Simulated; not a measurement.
Start of a relaxation of CsLaCdTe₃:

```xyz
6
Lattice="3.9993 0.0000 0.0000 1.8873 7.6809 0.0000 0.1207 1.0833 7.9059" Properties=species:S:1:pos:R:3 pbc="T T T"
Cs    3.9788    5.7625    1.6371
La    1.7038    6.8991    6.6324
Cd    4.1681    2.0208    0.9502
Te    4.5177    2.9463    6.2462
Te    3.1585    3.0858    3.0174
Te    1.0756    4.4799    7.8258
```

Theory: DFT PBE, scalar-relativistic, plane waves, PAW. Cutoff 420 eV, Gaussian smearing, Γ-centred meshes. Cell and atoms relax first on a coarse mesh, the cell is then made exact in the group found at 0.06 to 0.08 Å, and last on a converged mesh; the steps can't lower the symmetry of their start. No spin polarisation.

A guess keeps its type if space group and coordination stay and the shape of the cell changes little (axis ratios within about 15 %, angles within 6°); the volume may change.

Q: Does this structure survive the relaxation?

A: It doesn't keep its type. The symmetry goes from P1 (No. 1) to Cm (No. 8). The volume per atom grows by 4.2 %, from 40.5 to 42.2 Å³. The shortest distance goes from 1.89 Å (Cd–Te) to 2.82 Å (Cd–Te). Counting neighbours within 15 % of an atom's shortest distance, the start has Cd 1, Cs 3, La 1, Te 1 and the end Cd 4, Cs 5, La 6, Te 3/4. In detail, at the end Cs has 5 Te at 3.80–3.95 Å, 2 Cs at 4.38 Å, 1 La at 4.48 Å, 3 Cd at 4.56–4.79 Å, 3 Te at 4.79–4.80 Å and 1 La at 4.91 Å; La has 6 Te at 3.22–3.32 Å, 1 Cd at 4.20 Å, 2 La at 4.38 Å, 1 Cs at 4.48 Å and 1 Cs at 4.91 Å; Cd is surrounded by 4 Te at 2.82–2.94 Å; around Te on its first site lie 1 Cd at 2.82 Å, 2 La at 3.22 Å and 1 Cs at 3.80 Å; 2 more sites not described.

```cif
data_structure
_symmetry_space_group_name_H-M 'Cm'
_symmetry_Int_Tables_number 8
_cell_length_a 15.6457
_cell_length_b 4.3841
_cell_length_c 8.6799
_cell_angle_alpha 90.000
_cell_angle_beta 121.812
_cell_angle_gamma 90.000
_cell_volume 505.94
loop_
_atom_site_label
_atom_site_type_symbol
_atom_site_symmetry_multiplicity
_atom_site_Wyckoff_symbol
_atom_site_fract_x
_atom_site_fract_y
_atom_site_fract_z
_atom_site_occupancy
Cs1 Cs 2 a 0.86529 0.50000 0.67172 1
La1 La 2 a 0.99987 0.50000 0.27270 1
Cd1 Cd 2 a 0.18478 0.00000 0.94634 1
Te1 Te 2 a 0.62707 0.50000 0.20398 1
Te2 Te 2 a 0.03304 0.00000 0.57169 1
Te3 Te 2 a 0.82406 0.00000 0.00576 1
```

The last run used an 8×8×4 mesh (in the run's order of axes) for its 6-atom cell and Gaussian smearing of 0.02 eV. These runs have no spin–orbit coupling, which can matter for Te. A later test with randomly moved atoms came back to the same energy, though modes that don't fit the test's cell weren't probed. Another cell of the same search, in P3m1, lies 67 meV/atom lower, so this cell isn't the stable form at this level.

In counts of neighbours, a slash parts the counts of unlike sites.

Run times: 5 of the runs behind this (inputs of 6 atoms; 1 unconverged or failed) lasted 66 s to 7.2 min of wall time each (median 4.4 min), on one thread of Intel Xeon Platinum 8259CL (Skylake/Cascade Lake). Launch command: `dft run input.yaml --threads 1 --pin off --max-ram 2560MiB --backend cpu --events-out ev --progress --plain --runs-dir out`. The hosts were shared with other jobs. The program was a development build.
